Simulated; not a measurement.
A run. Input:

Input:
```yaml
crystal:
  lattice:
    - [0.0, 2.0618145456, 2.0618145456]
    - [2.0618145456, 0.0, 2.0618145456]
    - [2.0618145456, 2.0618145456, 0.0]
  atoms:
    - { symbol: Au, position: [0.0, 0.0, 0.0] }
kpoints:
  mp_grid: { grid: [17, 17, 17] }
hamiltonian:
  xc: r2scan
  pseudopotentials: { paw: { folder: ./paw }, kind: paw }
scf:
  occupations: { method: gaussian, width: 0.1 }
relax:
  f_tol: 0.01
  max_steps: 60
  cell: { stress_tol: 0.015 }
output: { eigenvalues: true }
```

Output (shortened):

```
Pseudopotential: Au, paw, valence charge 19
Functional definition: r2SCAN
Crystal: 1 atoms, lattice volume = 17.530 Å³
Basis set: ecut = 500 eV, 459 PW (Γ), exchange–correlation on 96×96×96 points (64 copies of the dense FFT grid, shifted against one another)
Bands: 14, of which v1, the nominal top of the filled ones, is band 10 counted from 1 (9 counted from 0)
Symmetry: 48 space group operations
Space group: Fm-3m (ITA 225), of the structure as read, at distance tolerance 2.6e-5 Å
k-points: 165 of 4913
iter 1 solved again at ethr=2.36e-3 eV; its pass at ethr=3.10e-3 eV (dr2=4.49e-1 eV) is discarded
SCF iter   1: F=—  HF=-13165.235748 eV  |F-HF|=—  |Δ(HF+E_count)|=         —  Δρ=4.76e-2  dr2=4.50e-1  dr2_τ=1.53e-2  ethr=2.36e-3  ⟨swp⟩=1.0  Hψ=15279  notcnv=0
preconditioner: auto → none
SCF iter   2: F=—  HF=-13165.133744 eV  |F-HF|=—  |Δ(HF+E_count)|=   1.02e-1  Δρ=2.24e-2  dr2=9.65e-2  dr2_τ=6.73e-3  ethr=2.36e-3  ⟨swp⟩=2.2  Hψ=3183  notcnv=0
SCF iter   3: F=—  HF=-13165.135853 eV  |F-HF|=—  |Δ(HF+E_count)|=   2.11e-3  Δρ=4.44e-3  dr2=2.49e-3  dr2_τ=2.26e-4  ethr=5.08e-4  ⟨swp⟩=2.3  Hψ=4187  notcnv=0  defer=1
SCF iter   4: F=—  HF=-13165.138071 eV  |F-HF|=—  |Δ(HF+E_count)|=   2.22e-3  Δρ=1.06e-3  dr2=1.98e-4  dr2_τ=1.21e-5  ethr=1.31e-5  ⟨swp⟩=2.0  Hψ=3360  notcnv=0  defer=1
SCF iter   5: F=—  HF=-13165.138023 eV  |F-HF|=—  |Δ(HF+E_count)|=   4.83e-5  Δρ=7.23e-5  dr2=5.20e-7  dr2_τ=2.75e-7  ethr=1.04e-6  ⟨swp⟩=2.0  Hψ=3178  notcnv=0  defer=1
SCF iter   6: F=—  HF=-13165.138017 eV  |F-HF|=—  |Δ(HF+E_count)|=   6.50e-6  Δρ=8.07e-6  dr2=6.57e-9  dr2_τ=9.60e-10  ethr=5.26e-10  ⟨swp⟩=6.4  Hψ=11103  notcnv=0
SCF iter   7: F=-13165.138017 eV  HF=-13165.138017 eV  |F-HF|=1.02e-10  |Δ(HF+E_count)|=   8.24e-9  Δρ=9.04e-7  dr2=6.64e-11  dr2_τ=8.91e-12  ethr=3.46e-11  ⟨swp⟩=2.0  Hψ=6879  notcnv=0
SCF 1 converged in 7 iterations: F = -13165.138017 eV  dr2 = 6.64e-11
relax step   1: F+E_penalty+E_count = -13165.13801652 eV  Δ(F+E_penalty+E_count) = +0.000e0 eV  max|allowed force component| = 0.000e0 eV/Å  Δτ_max = 0.0000 Å  P = +0.027 GPa  Ω = 17.530 Å³  (7 SCF iters, dr2 threshold 1.00e-7 eV, accepted)
Crystal: 1 atoms, lattice volume = 17.538 Å³
iter 1 solved again at ethr=3.05e-9 eV; its pass at ethr=3.10e-3 eV (dr2=5.79e-7 eV) is discarded
SCF iter   1: F=—  HF=-13165.138004 eV  |F-HF|=—  |Δ(HF+E_count)|=         —  Δρ=6.26e-5  dr2=7.61e-7  dr2_τ=6.48e-6  ethr=3.05e-9  ⟨swp⟩=2.2  Hψ=14433  notcnv=0
preconditioner: auto → none
SCF iter   2: F=—  HF=-13165.138013 eV  |F-HF|=—  |Δ(HF+E_count)|=   8.40e-6  Δρ=4.99e-5  dr2=4.02e-7  dr2_τ=7.82e-8  ethr=3.05e-9  ⟨swp⟩=2.2  Hψ=3518  notcnv=0
SCF iter   3: F=—  HF=-13165.138013 eV  |F-HF|=—  |Δ(HF+E_count)|=   1.28e-7  Δρ=1.61e-5  dr2=3.54e-8  dr2_τ=3.62e-9  ethr=2.11e-9  ⟨swp⟩=2.5  Hψ=3344  notcnv=0
SCF iter   4: F=—  HF=-13165.138013 eV  |F-HF|=—  |Δ(HF+E_count)|=   8.33e-9  Δρ=5.98e-6  dr2=6.88e-9  dr2_τ=4.29e-10  ethr=1.86e-10  ⟨swp⟩=2.4  Hψ=3732  notcnv=0
SCF iter   5: F=-13165.138013 eV  HF=-13165.138013 eV  |F-HF|=1.12e-9  |Δ(HF+E_count)|=   1.31e-9  Δρ=2.98e-6  dr2=1.70e-9  dr2_τ=5.86e-11  ethr=9.30e-12  ⟨swp⟩=4.0  Hψ=6732  notcnv=0
SCF 2 converged in 5 iterations: F = -13165.138013 eV  dr2 = 1.70e-9
relax step   2: F+E_penalty+E_count = -13165.13801257 eV  Δ(F+E_penalty+E_count) = +3.957e-6 eV  max|allowed force component| = 0.000e0 eV/Å  Δτ_max = 0.0000 Å  P = -0.049 GPa  Ω = 17.538 Å³  energy of the carried Pulay correction = -3.339e-6 eV  (5 SCF …
Crystal: 1 atoms, lattice volume = 17.533 Å³
iter 1 solved again at ethr=1.10e-9 eV; its pass at ethr=3.10e-3 eV (dr2=2.09e-7 eV) is discarded
SCF iter   1: F=—  HF=-13165.138012 eV  |F-HF|=—  |Δ(HF+E_count)|=         —  Δρ=3.80e-5  dr2=2.80e-7  dr2_τ=2.76e-6  ethr=1.10e-9  ⟨swp⟩=2.1  Hψ=14479  notcnv=0
preconditioner: auto → none
SCF iter   2: F=—  HF=-13165.138016 eV  |F-HF|=—  |Δ(HF+E_count)|=   3.58e-6  Δρ=3.18e-5  dr2=1.64e-7  dr2_τ=3.05e-8  ethr=1.10e-9  ⟨swp⟩=2.2  Hψ=3540  notcnv=0
SCF iter   3: F=—  HF=-13165.138016 eV  |F-HF|=—  |Δ(HF+E_count)|=   5.12e-8  Δρ=1.08e-5  dr2=1.62e-8  dr2_τ=1.60e-9  ethr=8.63e-10  ⟨swp⟩=2.3  Hψ=3218  notcnv=0
SCF iter   4: F=—  HF=-13165.138016 eV  |F-HF|=—  |Δ(HF+E_count)|=   4.02e-9  Δρ=3.85e-6  dr2=2.86e-9  dr2_τ=1.76e-10  ethr=8.53e-11  ⟨swp⟩=2.5  Hψ=3727  notcnv=0
SCF iter   5: F=—  HF=-13165.138016 eV  |F-HF|=—  |Δ(HF+E_count)|=  5.42e-10  Δρ=1.96e-6  dr2=7.32e-10  dr2_τ=2.62e-11  ethr=1.50e-11  ⟨swp⟩=1.2  Hψ=2461  notcnv=0
SCF iter   6: F=—  HF=-13165.138016 eV  |F-HF|=—  |Δ(HF+E_count)|=  1.42e-10  Δρ=8.68e-7  dr2=1.43e-10  dr2_τ=6.01e-12  ethr=3.85e-12  ⟨swp⟩=2.0  Hψ=3131  notcnv=0
SCF iter   7: F=—  HF=-13165.138016 eV  |F-HF|=—  |Δ(HF+E_count)|=  3.64e-11  Δρ=3.45e-7  dr2=2.21e-11  dr2_τ=1.15e-12  ethr=7.51e-13 (applied; sched 1.00e-12)  ⟨swp⟩=2.0  Hψ=3148  notcnv=0
SCF iter   8: F=—  HF=-13165.138016 eV  |F-HF|=—  |Δ(HF+E_count)|=  3.64e-12  Δρ=7.35e-8  dr2=9.97e-13  dr2_τ=5.26e-14  ethr=1.16e-13 (applied; sched 1.00e-12)  ⟨swp⟩=2.5  Hψ=3145  notcnv=0
SCF iter   9: F=-13165.138016 eV  HF=-13165.138016 eV  |F-HF|=1.09e-11  |Δ(HF+E_count)|=    0.00e0  Δρ=7.69e-9  dr2=1.09e-14  dr2_τ=4.63e-16  ethr=1.00e-12  ⟨swp⟩=4.0  Hψ=7039  notcnv=0
SCF 3 converged in 9 iterations: F = -13165.138016 eV  dr2 = 1.09e-14
relax step   3: F+E_penalty+E_count = -13165.13801560 eV  Δ(F+E_penalty+E_count) = +9.176e-7 eV  max|allowed force component| = 0.000e0 eV/Å  Δτ_max = 0.0000 Å  P =  0.000 GPa  Ω = 17.533 Å³  energy of the carried Pulay correction = -1.168e-6 eV  (9 SCF iters, accepted)
Crystal: 1 atoms, lattice volume = 17.533 Å³
iter 1 solved again at ethr=4.39e-10 eV; its pass at ethr=3.10e-3 eV (dr2=8.35e-8 eV) is discarded
SCF iter   1: F=—  HF=-13165.138017 eV  |F-HF|=—  |Δ(HF+E_count)|=         —  Δρ=3.27e-7  dr2=2.32e-12  dr2_τ=1.82e-11  ethr=4.39e-10  ⟨swp⟩=4.1  Hψ=20274  notcnv=0
preconditioner: auto → none
SCF iter   2: F=-13165.138017 eV  HF=-13165.138017 eV  |F-HF|=3.64e-12  |Δ(HF+E_count)|=  1.02e-10  Δρ=1.43e-7  dr2=4.10e-13  dr2_τ=7.83e-13  ethr=1.00e-12  ⟨swp⟩=4.3  Hψ=12651  notcnv=0
SCF 4 converged in 2 iterations: F = -13165.138017 eV  dr2 = 4.10e-13
relax step   4: F+E_penalty+E_count = -13165.13801653 eV  Δ(F+E_penalty+E_count) = -9.294e-7 eV  max|allowed force component| = 0.000e0 eV/Å  Δτ_max = 0.0000 Å  P = +0.000 GPa  Ω = 17.533 Å³  stress off target by 2.79e-5 GPa  SCF on the basis re-selected at …
basis re-selected at this cell: Δ(F+E_penalty+E_count) = -9.294e-7 eV, ΔP = +0.000 GPa vs the last step
SCF converged after 2 iterations
Stability not checked: this state was not tested for a lower state beside it, because too few of the mixer's solves of this state at the end of the SCF gave a …
Free energy (F): -13165.138017 eV
Harris-Foulkes:  -13165.138017 eV  (|F-HF|=3.64e-12)
Internal energy: -13165.136021 eV  (E = F + TS)
E sigma→0 (E₀):  -13165.137019 eV
Entropy (-TS):   -0.001996 eV (-1.996 meV/atom)
Fermi energy:    19.782718 eV
--- Per-component energies (eV) ---
  E_band       = -240.146868
  E_kinetic    = 578.624844
  E_local      = -1748.297389  (includes V_loc(G=0)·N_el)
  E_nonlocal   = 99.788652
  E_hartree    = 756.078961
  E_xc         = -205.497959
  E_vxc        = -290.566717  (∫ρ·V_xc dr)
  E_paw        = -9755.969938  (= ΣΔE_a)
  E_vpaw       = -411.870990  (= ΣTr[D̂ρ^β])
  E_aug_tail   = 0.000146  (compensation charges beyond the density's cutoff)
  E_vtau       = 20.016671  (kinetic-family band-sum trace: ∫τ·v_τ [+ j·A + Jᵃ·Aᵃ] dr)
  E_ewald      = -2889.686890
  E_core_change = -0.176448  (= ΣΔE_core)
  E_smearing   = -0.001996  (= −TS)
  E_closure    = 0.000000  (closes the sum)
  Σ components = -13165.138017   (vs F -13165.138017, Δ=0.00e0)
  [band-id]    e_kinetic+e_local+e_nonlocal+2·e_hartree+e_vxc+e_vpaw+e_augmentation_tail+e_vtau = -240.146862   (vs E_band -240.146868, Δ=6.48e-6)
--- Forces (eV/Å), atoms counted from 1 ---
  atom   1  Au     0.00000000     0.00000000     0.00000000
  max |Σ_I F_I| component: 0.0 eV/Å
--- Stress (GPa, compression-positive) ---
        0.000028       0.000000       0.000000
        0.000000       0.000028       0.000000
        0.000000       0.000000       0.000028
  P = ⅓ Tr σ = 0.0000 GPa (0.000 kbar)
--- Band table (eV; the first three rows and the last of 165) ---
  k-point 0: bands = ["-87.9922", "-38.6740", "-38.6740", "-38.6740", "9.8616", "14.8351", "14.8351", "14.8351", "16.2918", "16.2918", "34.8365", "38.7731", "38.7731", "38.7731"]
  k-point 1: bands = ["-87.9918", "-38.6812", "-38.6751", "-38.6751", "9.9843", "14.7977", "14.8765", "14.8765", "16.2739", "16.2739", "34.9715", "37.9875", "38.9097", "38.9097"]
  k-point 2: bands = ["-87.9907", "-38.7016", "-38.6782", "-38.6782", "10.3405", "14.7067", "14.9819", "14.9819", "16.2407", "16.2407", "35.2180", "36.4078", "39.2895", "39.2895"]
  k-point 164: bands = ["-87.9772", "-38.8209", "-38.8082", "-38.7543", "13.6542", "14.2416", "14.5721", "16.2031", "17.7681", "24.0575", "26.0300", "26.6106", "29.5906", "42.5022"]
--- Relaxed structure (3 steps of the walk, 2 accepted, 1 SCFs on fresh bases) ---
  F+E_penalty+E_count = -13165.13801653 eV   max|allowed force component| = 0.000e0 eV/Å   (the final SCF, on the basis selected at the relaxed cell)
  cell:  # Å, volume = 17.5329 Å³
    - [0.0, 2.06193275700124, 2.06193275700124]
    - [2.06193275700124, 0.0, 2.06193275700124]
    - [2.06193275700124, 2.06193275700124, 0.0]
  atoms:
    - { symbol: Au, position: [0.0, 0.0, 0.0] }
```

Cost: about 21 core-seconds (a rough figure) on shared cores.

The cell was relaxed with r²SCAN under the symmetry of its start. Spin–orbit coupling is left out wherever it is not named.

Potentials: the earlier of the program's two PAW sets. The files were generated under PBE; for other functionals the program regenerates the frozen cores, and for LDA and PBEsol the local potential too.

The program is a plane-wave DFT code.
